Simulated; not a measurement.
## Sc₂Si₂O₇, vacancy hop by nudged elastic band

Launch command:

```bash
dft run input.yaml --threads 4 --pin off --max-ram 8192MiB --backend cpu --events-out ev --progress --plain --runs-dir out
```

The input file (plane waves):

```yaml
crystal:
  lattice:
    - [3.252084, 4.253488, 0.0]
    - [3.252084, -4.253488, 0.0]
    - [2.135152, 0.0, -9.153586]
  atoms:
    - { symbol: Sc, position: [0.29807615, 0.69739237, 0.24766831] }
    - { symbol: Sc, position: [0.70276044, 0.29941337, 0.25061983] }
    - { symbol: Si, position: [0.22370219, 0.22242418, 0.03220195] }
    - { symbol: Si, position: [0.78216091, 0.78053556, 0.46450978] }
    - { symbol: O, position: [-0.00121095, -0.00024608, 0.00064165] }
    - { symbol: O, position: [0.40225987, 0.39981755, 0.38140283] }
    - { symbol: O, position: [0.60133269, 0.59573976, 0.11367747] }
    - { symbol: O, position: [0.39916291, 0.09802546, 0.13302958] }
    - { symbol: O, position: [0.90704641, 0.60172137, 0.36594781] }
    - { symbol: O, position: [0.6062846, 0.89605259, 0.36548874] }
    - { symbol: O, position: [0.09941987, 0.39852293, 0.13531551] }
    - { symbol: Sc, position: [0.30258105, 0.69059505, 0.75297347] }
    - { symbol: Si, position: [0.21838969, 0.22524767, 0.53054218] }
    - { symbol: Si, position: [0.77833184, 0.77839458, 0.97045318] }
    - { symbol: O, position: [0.00192564, -0.0010256, 0.49758736] }
    - { symbol: O, position: [0.39630023, 0.40580729, 0.88581722] }
    - { symbol: O, position: [0.59611194, 0.60382734, 0.61807844] }
    - { symbol: O, position: [0.40325838, 0.0966397, 0.63074886] }
    - { symbol: O, position: [0.89968342, 0.59956029, 0.86724216] }
    - { symbol: O, position: [0.59904554, 0.89919265, 0.86585498] }
    - { symbol: O, position: [0.09599887, 0.39338745, 0.63496947] }
kpoints:
  mp_grid: { grid: [3, 3, 2] }
magnetization:
  spin_polarized: false
scf:
  occupations: { method: gaussian, width: 0.1 }
hamiltonian:
  pseudopotentials: { kind: paw }
  xc: pbe
basis:
  ecutwfc: 420
neb:
  images: 3
  relax_end_points: true
  climbing: true
  f_tol: 0.1
  max_iterations: 40
  order_check: false
  final_atoms:
    - { symbol: Sc, position: [0.29807615, 0.69739237, 0.24766831] }
    - { symbol: Sc, position: [0.70276044, 0.29941337, 0.25061983] }
    - { symbol: Si, position: [0.22370219, 0.22242418, 0.03220195] }
    - { symbol: Si, position: [0.78216091, 0.78053556, 0.46450978] }
    - { symbol: O, position: [-0.00121095, -0.00024608, 0.00064165] }
    - { symbol: O, position: [0.40225987, 0.39981755, 0.38140283] }
    - { symbol: O, position: [0.60133269, 0.59573976, 0.11367747] }
    - { symbol: O, position: [0.39916291, 0.09802546, 0.13302958] }
    - { symbol: O, position: [0.90704641, 0.60172137, 0.36594781] }
    - { symbol: O, position: [0.6062846, 0.89605259, 0.36548874] }
    - { symbol: O, position: [0.09941987, 0.39852293, 0.13531551] }
    - { symbol: Sc, position: [-0.29751453, 0.29646607, 0.75049297] }
    - { symbol: Si, position: [0.21838969, 0.22524767, 0.53054218] }
    - { symbol: Si, position: [0.77833184, 0.77839458, 0.97045318] }
    - { symbol: O, position: [0.00192564, -0.0010256, 0.49758736] }
    - { symbol: O, position: [0.39630023, 0.40580729, 0.88581722] }
    - { symbol: O, position: [0.59611194, 0.60382734, 0.61807844] }
    - { symbol: O, position: [0.40325838, 0.0966397, 0.63074886] }
    - { symbol: O, position: [0.89968342, 0.59956029, 0.86724216] }
    - { symbol: O, position: [0.59904554, 0.89919265, 0.86585498] }
    - { symbol: O, position: [0.09599887, 0.39338745, 0.63496947] }
```

Origin of the cell: a database entry, scaled a little.

The cell is 1×1×2 cells of Sc2Si2O7 with one Sc taken out; atom 12 (Sc) hops into the empty site, 3.35 Å away before the end points are relaxed. All atoms were shaken by about 0.02 Å first.

Output (shortened):

```
Warning: neb: disabling space-group detection — the band's intermediate images generally break the endpoint symmetry, so no spatial operation reduces the k-mesh or symmetrises the density, ex […]
Pseudopotentials: kind: paw
Pseudopotential: Sc, paw, valence charge 11, recommended cutoff 420 eV (normal), Sc.paw
Pseudopotential: Si, paw, valence charge 4, recommended cutoff 420 eV (normal), Si.paw
Pseudopotential: O, paw, valence charge 6, recommended cutoff 420 eV (normal), O.paw
Functional definition: PBE
  exchange = pbe_x(kappa = kappa, mu = beta*pi^2/3)
  correlation = pbe_c(beta = beta)
parallel-image band execution: 3 concurrent image workers
NEB image 0
Crystal: 21 atoms, lattice volume = 253.238 Å³
Basis set: ecut = 420 eV, 4895 PW (Γ), exchange–correlation on 72×72×128 points (8 copies of the dense FFT grid, shifted against one another)
[… 9 lines left out …]
Initial density: superposition of atomic densities (neutral atoms: chi_scale 0, normalization atom), corrected by the library's trained network
Functional: x = pbe(κ = 0.804, μ = 0.219515), c = pbe(β = 0.066725)
SCF iter   1: F=—  HF=-16912.639847 eV  Δρ=1.05e-2  dr2=3.77e-1  defer=140
SCF iter   2: F=—  HF=-16912.610503 eV  Δρ=7.93e-3  dr2=1.35e-1  defer=140
SCF iter   3: F=—  HF=-16912.600435 eV  Δρ=5.97e-3  dr2=9.73e-2  defer=140
[… 9 lines left out …]
SCF iter  13: F=—  HF=-16912.588807 eV  Δρ=1.09e-5  dr2=3.68e-7  defer=140
SCF iter  14: F=—  HF=-16912.588807 eV  Δρ=8.04e-6  dr2=1.96e-7  defer=140
SCF iter  15: F=-16912.588807 eV  HF=-16912.588807 eV  Δρ=3.86e-6  dr2=4.59e-8
NEB iter   1: max|band force component| = 2.177e1 eV/Å  barrier→ = 16.9228 eV  barrier← = 16.9224 eV  Δτ_max = 0.2000 Å  (86 SCF iters)
NEB iter   2: max|band force component| = 1.164e1 eV/Å  barrier→ = 8.1916 eV  barrier← = 8.1912 eV  Δτ_max = 0.1992 Å  (53 SCF iters)
NEB iter   3: max|band force component| = 2.063e0 eV/Å  barrier→ = 4.6635 eV  barrier← = 4.6632 eV  Δτ_max = 0.1447 Å  (56 SCF iters)
NEB iter   4: max|band force component| = 1.007e0 eV/Å  barrier→ = 4.1227 eV  barrier← = 4.1223 eV  Δτ_max = 0.1977 Å  (52 SCF iters)
NEB iter   5: max|band force component| = 6.643e-1 eV/Å  barrier→ = 3.6356 eV  barrier← = 3.6352 eV  Δτ_max = 0.1933 Å  (50 SCF iters)
NEB iter   6: max|band force component| = 6.672e-1 eV/Å  barrier→ = 3.3656 eV  barrier← = 3.3652 eV  Δτ_max = 0.1006 Å  (47 SCF iters)
NEB iter   7: max|band force component| = 5.855e-1 eV/Å  barrier→ = 3.1596 eV  barrier← = 3.1593 eV  Δτ_max = 0.1052 Å  (43 SCF iters)
NEB iter   8: max|band force component| = 6.023e-1 eV/Å  barrier→ = 3.0562 eV  barrier← = 3.0558 eV  Δτ_max = 0.0505 Å  (48 SCF iters)
NEB iter   9: max|band force component| = 4.218e-1 eV/Å  barrier→ = 2.9293 eV  barrier← = 2.9289 eV  CI = image 2  Δτ_max = 0.0998 Å  (42 SCF iters)
NEB iter  10: max|band force component| = 4.500e-1 eV/Å  barrier→ = 2.9490 eV  barrier← = 2.9486 eV  CI = image 2  Δτ_max = 0.1971 Å  (45 SCF iters)
[… 8 lines left out …]
NEB iter  19: max|band force component| = 4.978e-1 eV/Å  barrier→ = 2.8348 eV  barrier← = 2.8345 eV  CI = image 2  Δτ_max = 0.1101 Å  (34 SCF iters)
NEB iter  20: max|band force component| = 8.862e-1 eV/Å  barrier→ = 2.7064 eV  barrier← = 2.7061 eV  CI = image 2  Δτ_max = 0.1104 Å  (40 SCF iters)
NEB iter  21: max|band force component| = 8.160e-1 eV/Å  barrier→ = 2.4966 eV  barrier← = 2.4963 eV  CI = image 2  Δτ_max = 0.1109 Å  (41 SCF iters)
NEB iter  22: max|band force component| = 9.687e-1 eV/Å  barrier→ = 2.4238 eV  barrier← = 2.4235 eV  CI = image 2  Δτ_max = 0.0493 Å  (42 SCF iters)
NEB iter  23: max|band force component| = 5.268e-1 eV/Å  barrier→ = 2.3298 eV  barrier← = 2.3295 eV  CI = image 2  Δτ_max = 0.0552 Å  (38 SCF iters)
NEB iter  24: max|band force component| = 2.999e-1 eV/Å  barrier→ = 2.2673 eV  barrier← = 2.2670 eV  CI = image 2  Δτ_max = 0.0556 Å  (42 SCF iters)
NEB iter  25: max|band force component| = 2.192e-1 eV/Å  barrier→ = 2.2291 eV  barrier← = 2.2288 eV  CI = image 2  Δτ_max = 0.0549 Å  (41 SCF iters)
NEB iter  26: max|band force component| = 1.788e-1 eV/Å  barrier→ = 2.2201 eV  barrier← = 2.2198 eV  CI = image 2  Δτ_max = 0.0387 Å  (42 SCF iters)
NEB iter  27: max|band force component| = 1.033e-1 eV/Å  barrier→ = 2.2134 eV  barrier← = 2.2131 eV  CI = image 2  Δτ_max = 0.0271 Å  (38 SCF iters)
NEB iter  28: max|band force component| = 7.296e-2 eV/Å  barrier→ = 2.2118 eV  barrier← = 2.2114 eV  CI = image 2  Δτ_max = 0.0000 Å  (35 SCF iters)
--- NEB band (5 images, 28 band iterations, 1226 SCF iterations, 240 more in tests of the images' electronic states and relaxations of end points) ---
  forward barrier  = 2.211774 eV
  backward barrier = 2.211409 eV
  lagrangian_above_aufbau_ev (what the smearing adds, to first order; not taken off the barriers): saddle image -0.029539 eV, end points -0.059851 and -0.060936 eV
  climbing image's point = of an order that was not read
  energies are F+E_penalty+E_count in eV, relative to image 0
  image     s (Å)  Δ vs image 0  max|band force component| (eV/Å)
      0    0.0000      0.000000                                 —
      1    1.9286      1.043945                          7.296e-2
  *   2    3.8572      2.211774                          6.457e-2
      3    5.7494      1.152696                          5.223e-2
      4    7.6416      0.000365                                 —
```

The converged band:

```csv
image,path over all atoms (Å),ΔF (eV),Sc x,y,z (Å)
0,0.00,0.000,4.85,-1.57,-6.86
1,1.93,1.044,4.37,-1.73,-6.81
2,3.86,2.212,3.24,-2.20,-6.83
3,5.75,1.153,2.12,-2.56,-6.93
4,7.64,0.000,1.62,-2.67,-6.86
```

Highest image (2), forces in eV/Å:

```xyz
21
Lattice="3.252 4.253 0.000 3.252 -4.253 0.000 2.135 0.000 -9.154" Properties=species:S:1:pos:R:3:forces:R:3 pbc="T T T" image=2
Sc    3.777   -1.570   -2.451   -0.006    0.007    0.014
Sc    3.818    1.697   -2.117    0.007   -0.003    0.007
Si    1.418   -0.255   -0.308   -0.022    0.022    0.022
Si    6.115    0.308   -4.252    0.013   -0.015    0.024
O    -0.052   -1.168   -0.066    0.020    0.003   -0.050
O     3.355    0.306   -3.589   -0.005    0.009    0.006
O     4.209   -0.193   -0.962   -0.006    0.020   -0.014
O     1.394    1.269   -0.972   -0.019   -0.004   -0.001
O     5.666    1.357   -3.072   -0.001   -0.007   -0.006
O     6.066   -1.173   -3.496   -0.005    0.001   -0.007
O     1.926   -1.208   -1.546    0.019    0.011   -0.009
Sc    3.244   -2.198   -6.834    0.047   -0.028    0.069
Si    2.686    0.675   -5.052    0.059   -0.007   -0.051
Si    7.043   -0.728   -8.717   -0.007   -0.042    0.052
O     1.110    1.109   -4.642   -0.037    0.008   -0.031
O     4.328   -0.680   -8.103    0.007   -0.006    0.010
O     5.312    0.650   -5.616   -0.001    0.013   -0.022
O     2.785    2.068   -6.326   -0.023    0.010    0.041
O     7.218    0.533   -7.776   -0.001    0.019   -0.018
O     6.941   -2.138   -7.413    0.011   -0.008   -0.026
O     2.597   -0.666   -5.878   -0.051   -0.002   -0.011
```

Barrier of this path: 2.21 eV forwards, 2.21 eV backwards, after 28 band iterations.

Caveats: no moments, though an odd count or open d shells may carry them; the highest image isn't shown to be the top of the path; the k mesh is coarse if the cell is a metal; a small cell with a neutral vacancy and no spin, whose shape can make like sites unlike; the cell is held at a rescaled volume, and strain moves barriers; the hop was drawn among near neighbours and need not be the easiest path; few images and a loose tolerance, and neither the top nor the ends were tested for their order.

The run took 17 min on 4 threads of Arm Neoverse V1, with other jobs on the host, peak memory 1.4 GiB, from the program's own first density.
